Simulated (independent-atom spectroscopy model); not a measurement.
Calculated for a thin film: kinematic factor at the mean atomic weight, Rutherford cross section in the laboratory frame with L'Ecuyer screening, area = atoms × cross section. Energy loss, isotope splitting and nuclear resonances are left out, resolution is ideal, and atoms about as light as the ion give no peak. Conditions: 1 MeV ⁴He ions, scattering angle 170°.

Question: Every element of the compound shows at least one peak. Which elements are present, and in what ratio?

```
energy (keV)  relative intensity
         253                 3.3
         638                65.0
         702               100.0
```

In this model the signal per atom, relative to the largest, is 0.0661 for the peak at 253, 0.650 for the peak at 638, 1.00 for the peak at 702.

Answer: Sc₂CCl₂. Assignments: 253 C, 638 Cl, 702 Sc. Intensity over signal per atom gives C 3.3/0.0661 ≈ 50, Cl 65.0/0.650 ≈ 100, Sc 100.0/1.00 ≈ 100, in the ratio 1 : 2 : 2.
